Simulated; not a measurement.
Ga:
```
Ga
1.0
    2.66710     0.00000     0.00000
   -1.33355     2.30978     0.00000
    0.00000     0.00000    26.00000
Ga
1
Cartesian
  0.00000   0.00000  13.00000
```
The layer is periodic in x and y and isolated along z.

Relaxed with r²SCAN+D4. Special points in fractions of this cell's reciprocal vectors: Γ (0.000, 0.000, 0.000); M (0.500, 0.000, 0.000); K (0.333, 0.333, 0.000).

List the band energies nearest the Fermi level at these points for r²SCAN+D4 with spin–orbit coupling (plane waves, PAW).

In eV from the Fermi level; about four levels below and three above (degenerate sets whole), none deeper than 8.9 eV; … stands for higher levels left out; points with the same levels are listed once.

```json
[
 {"k": "Γ", "below": "-2.26 -2.26", "above": "3.49 3.49 4.43 4.43"},
 {"k": "M", "below": "-3.15 -3.15 -2.46 -2.46", "above": "4.25 4.25 …"},
 {"k": "K", "below": "-0.26 -0.26 -0.15 -0.15", "above": "…"}
]
```

Space group P6/mmm (flat triangular-type). The layer was typed in or built on a layer type; whether it exists free-standing was not checked. It is flat by the symmetry kept. The cell was relaxed with r²SCAN+D4 under the symmetry of its start; its stability against distortions is not shown here. The pairwise dispersion correction was not fitted to metals.

Potentials: the later of the program's two PAW sets.
